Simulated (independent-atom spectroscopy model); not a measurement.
## Angle-resolved photoemission from 4.2 nm Si₃N₄ on SrTiO₃

Simulated: angle-resolved photoelectron peak ratio of a uniform film on a substrate, with effective attenuation lengths from TPP-2M inelastic mean free paths (nominal band gaps) corrected for elastic scattering by the single-scattering albedo, Dirac-Hartree-Slater cross sections, magic-angle geometry in the dipole approximation. Angles are from the surface normal. Film Si₃N₄ (3.02 g/cm³) on SrTiO₃ (5.12 g/cm³), photon energy 1486.7 eV, peaks N 1s (film) and O 1s (substrate).

Attenuation lengths: 2.30 nm for the film peak in the film, 2.06 nm for the substrate peak in the film and 1.58 nm in the substrate.

The ratio is R = R∞·[1 − exp(−d/(L_f cos θ))]/exp(−d/(L_s cos θ)), with L_f and L_s the first two lengths and R∞ = 0.9205 the ratio of the bulk signals, which holds the third.

| emission angle (°) | film/substrate ratio |
| --- | --- |
| 0 | 5.94 |
| 10 | 6.16 |
| 20 | 6.91 |
| 30 | 8.52 |
| 40 | 12.0 |
| 45 | 15.2 |
| 50 | 20.7 |
| 55 | 30.9 |
